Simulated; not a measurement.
# Structures of TlHg₂: which is lowest?

Plane-wave DFT with scalar-relativistic PAW potentials, cutoff 420 eV, Γ-centred meshes chosen by cell and gap, Gaussian smearing with energies taken to zero width. Every cell was relaxed (cell and atoms) in a run of its own, within the symmetry of its start. Functional: PBE.

Relaxed structures (starts from databases or built by putting these elements on another compound's sites):
A. P6/mmm, 3 atoms in the computed cell, a = 5.541 Å, c = 3.226 Å; sites (symmetry × multiplicity) Tl 6/mmm × 1, Hg -6m2 × 2; start: built
B. Fd-3m, 6 atoms in the computed cell, a = 8.854 Å; sites (symmetry × multiplicity) Tl -43m × 8, Hg .-3m × 16; start: built

Rank them by energy. Could pressure change the order?

```tsv
structure	group	E − E(lowest) (meV/atom)	V (Å³/atom)	gap on mesh (eV)
A	P6/mmm	0.0	28.59	0.00
B	Fd-3m	13.2	28.92	0.00
```

A is lowest, 13 meV/atom under B. The lowest is also the densest of these, so pressure wouldn't bring one of the others in at first order. Other structures may lie lower than all of these, and vibrations aren't counted.

Spin-orbit coupling is left out, which matters for the bands of heavy elements. For Tl, Pb and Bi spin-orbit coupling shifts energies too.

Cost: of two timed runs behind this (PBE cell relaxation; inputs of 3 to 6 atoms), the shorter needed 36 s of wall time and the longer 96 s, on one thread of Arm Neoverse V1 (where recorded). Some hosts were shared with other jobs. The program was a development build.
